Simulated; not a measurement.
Crystals of one structure type (rock salt), relaxed and computed with plane-wave PAW PBEsol.

```tsv
crystal	a (Å)	gap (eV)	B₀ by P(V) fit (GPa)	ΔH_f (eV/atom)
TiN	4.204	none	300	-1.92
GaN	4.219	0.54	232	-0.15
YN	4.856	0.07	171	-1.84
LaN	?	?	?	?
```

Question: Complete the blanks.

Answer: 
- LaN, a (Å): 5.251
- LaN, gap (eV): none
- LaN, B₀ by P(V) fit (GPa): 129
- LaN, ΔH_f (eV/atom): -1.36

Built on a structure type that need not be the filed one of that space group: LaN, rock salt. Not the usual ambient phase: GaN, rock salt. Standing as an ambient phase not checked: LaN, rock salt. Unstable at this level: LaN, rock salt. All cells were relaxed under the symmetry of their starts (and spin orders); stability against distortions was not tested throughout. Rows with no word on spin ran without spin polarisation. Spin–orbit coupling is left out wherever it is not named.

Potentials: the later of the program's two PAW sets.

Formation energies count from the lowest solids of the elements computed at the same level, not from gases.
